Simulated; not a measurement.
**KLiICl (P4/mmm), two-dimensional strain map**

These are results of DFT PBEsol, scalar-relativistic, plane waves, PAW, not measurements. Cutoff 420 eV, Γ-centred 6×6×4 k-points, Gaussian smearing of 0.05 eV. Spin–orbit coupling is left out, which matters for the heavy elements here. No spin polarisation. Energies are free energies at this smearing, counted from the undisturbed cell; pressure is positive in compression.

Reference structure (as given, not relaxed at this level; it stands at -1.0 GPa, and it needn't be the usual structure):

```xyz
4
Lattice="4.3106 0.0000 0.0000 0.0000 4.3106 0.0000 0.0000 0.0000 6.8675" Properties=species:S:1:pos:R:3 pbc="T T T"
K     2.1553    2.1553    3.4338
Li    0.0000    0.0000    0.0000
I     2.1553    2.1553    0.0000
Cl    0.0000    0.0000    3.4338
```

The cell is strained by p along both x and y and by q along z, fractional coordinates fixed. Points are written (p, q).

Energy above the undisturbed cell in meV/atom (a dash: not computed):

```
 p \ q  -0.080  -0.040  0.000  0.040  0.080
-0.080    70.0    54.1   50.5   53.6   60.1
-0.040    14.3       –    0.7      –   15.0
 0.000     7.1    -2.3    0.0    8.4   19.6
 0.080    68.4       –   75.8      –  107.4
```

Pressure in GPa:

| p \ q | -0.080 | -0.040 | 0.000 | 0.040 | 0.080 |
| --- | --- | --- | --- | --- | --- |
| -0.080 | 5.6 | 4.5 | 3.8 | 3.3 | 2.9 |
| -0.040 | 2.3 | – | 0.8 | – | 0.2 |
| 0.000 | 0.3 | -0.5 | -1.0 | -1.2 | -1.4 |
| 0.080 | -1.5 | – | -2.5 | – | -2.7 |

Gap on the k-mesh in eV:

```csv
p \ q,-0.080,-0.040,0.000,0.040,0.080
-0.080,4.51,4.40,4.26,4.14,4.04
-0.040,4.32,–,4.11,–,3.95
0.000,4.10,4.01,3.93,3.86,3.81
0.080,3.70,–,3.62,–,3.52
```

Timing: 16 of the runs behind this (PBEsol single point; inputs of 4 atoms) needed 3.5 to 5.1 s of wall time each (median 4 s), on one thread (processor not recorded). The program was a development build.
